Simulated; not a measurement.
Zr in space group P6/mmm (No. 191; Zr on 1a, Zr on 2d) at seven volumes, plane-wave PAW PBE, shape and atoms relaxed at each. One row is withheld.

```
V (Å³/atom)  P (GPa)
-----------  -------
21.029         10.59
21.723          6.57
22.416          3.06
23.109          0.00
23.802         -2.68
24.496             ?
25.189         -7.06
```

**Question.** Fit the shown pressures and predict the withheld one.

**Answer.** P = (3/2)B₀(x^(7/2) − x^(5/2))[1 + (3/4)(B′ − 4)(x − 1)] with x = (V₀/V)^(2/3). Least squares on the six rows gives V₀ = 23.109 Å³/atom, B₀ = 95.3 GPa, B′ = 3.50. At V = 24.496, x = 0.9619 and P = -5.01 GPa. The run itself gave -5.02 GPa.

This is a known high-pressure phase of the composition, computed here at zero pressure and temperature. Symmetry was held in the PBE relaxation; whether a distortion lowers the energy is not shown. No spin polarisation was allowed.

Potentials: the later of the program's two PAW sets.
